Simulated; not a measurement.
The cell whose phonons are given is a generated cell of TiB2: the first start was made by placing the elements on the sites of a structure type, and the end was not matched to a known phase here, so it may be hypothetical. Known forms of TiB2 include space group No. 191.

Phonons of a relaxed structure of TiB$_{2}$ by density-functional perturbation theory (low response-accuracy setting, no LO–TO term) at Γ and zone-boundary points with q components 0 or ½ of the primitive reciprocal vectors. All values below come from PBEsol (plane waves to 420 eV, PAW, scalar-relativistic). Γ-centred k-mesh 14×14×14, Fermi–Dirac smearing 0.05 eV. The values are rounded to 5 cm⁻¹; in metals and narrow-gap cells they move by 10 % and more with mesh and smearing.

```
CELL_PARAMETERS angstrom
      0.00000     3.08679     3.99112
      2.28545     0.00000     3.99112
      2.28545     3.08679     0.00000
ATOMIC_POSITIONS crystal
  B  0.63187 0.36813 0.63187
  B  0.36813 0.63187 0.36813
  B  0.61813 0.88187 0.61813
  B  0.88187 0.61813 0.88187
  Ti 0.00000 0.00000 0.00000
  Ti 0.25000 0.25000 0.25000
```

Space group Fddd (No. 70).

Question: Are there soft modes? Where, and how strong?

Answer: It is dynamically unstable: imaginary modes at Γ (330i cm⁻¹), L (½, 0, 0) (280i cm⁻¹), Z (½, ½, 0) (260i cm⁻¹), Y (½, 0, ½) (280i cm⁻¹).

Question: Give the phonon wavenumbers.

Answer: 
| q | wavenumbers (cm⁻¹; i marks imaginary) |
|---|---|
| Γ | 330i, 155i, 30i, 0 (×3), 270, 295, 320, 330, 390, 445, 450, 480, 505, 555, 975, 1010 |
| L (½, 0, 0) | 280i, 100i, 55i, 205, 215, 265, 275, 285, 290, 310, 325, 355, 460, 470, 495 (×2), 980, 995 |
| Z (½, ½, 0) | 260i (×2), 165 (×2), 225 (×2), 250 (×2), 300 (×2), 405 (×2), 500 (×2), 515 (×2), 985 (×2) |
| Y (½, 0, ½) | 280i (×2), 205i (×2), 40i (×2), 230 (×2), 315 (×2), 420 (×2), 460 (×2), 520 (×2), 990 (×2) |

Question: The atoms are displaced along the most unstable mode at Γ (largest move 0.15 Å) and cell and atoms are relaxed. What results?

Answer: The pattern moves B by 1.00, Ti by 0.21 (largest amplitude of each element, relative to the largest of all) and lowers the symmetry to C2/c (No. 15) in a cell of 6 atoms. On relaxation it does not go back: it reaches C2/c (No. 15), 0.45 eV/atom below the parent; volume -2.6 %.

TiB2 is taken in the monoclinic space group C2/c (No. 15), Pearson symbol mS12. Conventional cell: a = 6.116 Å, b = 4.431 Å, c = 4.543 Å, α = γ = 90.00°, β = 116.94°. B on 8f is surrounded by 2 B at 1.629–1.635 Å and 6 Ti at 2.308–2.570 Å. Ti on 4e is coordinated by 12 B at 2.308–2.570 Å and 2 Ti at 2.695 Å and 2 Ti at 2.967 Å. (Neighbours: up to the widest gap in distance over summed covalent radii, below 1.35, at either atom; cation-cation and far metal-metal contacts left out.)
(The calculation used a cell of 6 atoms; values per cell refer to that cell.)

Question: The atoms are displaced along the most unstable mode at L (½, 0, 0) (largest move 0.15 Å) and cell and atoms are relaxed. What results?

Answer: The pattern moves B by 1.00, Ti by 0.14 (largest amplitude of each element, relative to the largest of all) and lowers the symmetry to P-1 (No. 2) in a cell of 12 atoms. On relaxation it does not go back: it reaches I4₁/amd (No. 141), 1.17 eV/atom below the parent; volume -11.3 %.

Space group I4₁/amd, origin choice 1 (No. 141); a = 3.086 Å, b = 3.086 Å, c = 10.486 Å, α = 90.00°, β = 90.00°, γ = 90.00°

```csv
atom,site,symmetry,x,y,z
B,8e,2mm.,0.0000,0.0000,0.4169
Ti,4a,-4m2,0.0000,0.0000,0.0000
```
(The calculation used a cell of 6 atoms; values per cell refer to that cell.)

No spin polarisation in the result.
